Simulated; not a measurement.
hypothetical PbS (space group P6_3/mmc)

```xyz
4
Lattice="5.0008 0.0000 0.0000 -2.5004 4.3308 0.0000 0.0000 0.0000 5.9823" Properties=species:S:1:pos:R:3 pbc="T T T"
Pb     2.5004     1.4436     1.4956
Pb     0.0000     2.8872     4.4867
S      2.5004     1.4436     4.4867
S      0.0000     2.8872     1.4956
```

The slice is a (1 -1 0 0) plane (indices of the conventional cell) through the point (0.667, 0.333, 0.250) (fractional), spanned by u = [110] and v = [001] in vectors of this cell: u (5.00 Å) and v (5.98 Å, at 90° to u). It covers one period; positions are fractions (u, v).

Method: r2SCAN (plane waves to 500 eV, PAW, scalar-relativistic). k mesh 8×8×6. Near the nuclei the fields are pseudised (PAW); where an atom keeps semicore shells as valence, they peak there. PbS was placed on the wurtzite prototype; in this space group it isn't among the measured cells at hand, so it is a hypothetical phase, unless it forms under other conditions; the measured ambient cells at hand have space group No. 225. PbS was relaxed with its symmetry unable to fall. Spin-orbit coupling is left out, though Pb is heavy. The relaxation of PbS began in P6_3mc and ended in this group.

### Question
Around which element is the density of the highest valence band (whole band, smooth part) largest on this plane?

### Answer
S. Mean over a disc round each atom, of radius 0.45 times the shortest bond: S 0.078, Pb 0.024 e/Å³.

### Question
Predict the map of the density of the lowest conduction band (whole band as if filled, smooth part) on the slice.

### Answer
| v \ u | 0.00 | 0.11 | 0.22 | 0.33 | 0.44 | 0.56 | 0.67 | 0.78 | 0.89 |
|---|---|---|---|---|---|---|---|---|---|
| 0.94 | 0.015 | 0.005 | 0.034 | 0.015 | 0.007 | 0.007 | 0.015 | 0.034 | 0.005 |
| 0.84 | 0.013 | 0.024 | 0.023 | 0.012 | 0.008 | 0.008 | 0.012 | 0.023 | 0.024 |
| 0.75 | 0.008 | 0.010 | 0.011 | 0.011 | 0.011 | 0.011 | 0.011 | 0.011 | 0.010 |
| 0.66 | 0.013 | 0.009 | 0.007 | 0.012 | 0.019 | 0.019 | 0.012 | 0.007 | 0.009 |
| 0.56 | 0.037 | 0.037 | 0.009 | 0.015 | 0.027 | 0.027 | 0.015 | 0.009 | 0.037 |
| 0.47 | 0.025 | 0.044 | 0.010 | 0.015 | 0.028 | 0.028 | 0.015 | 0.010 | 0.044 |
| 0.38 | 0.026 | 0.016 | 0.007 | 0.013 | 0.022 | 0.022 | 0.013 | 0.007 | 0.016 |
| 0.28 | 0.006 | 0.007 | 0.009 | 0.011 | 0.014 | 0.014 | 0.011 | 0.009 | 0.007 |
| 0.19 | 0.015 | 0.020 | 0.018 | 0.012 | 0.009 | 0.009 | 0.012 | 0.018 | 0.020 |
| 0.09 | 0.006 | 0.013 | 0.031 | 0.014 | 0.007 | 0.007 | 0.014 | 0.031 | 0.013 |
| 0.00 | 0.002 | 0.009 | 0.034 | 0.016 | 0.007 | 0.007 | 0.016 | 0.034 | 0.009 |

Values: density of the lowest conduction band (whole band as if filled, smooth part) in e/Å³.
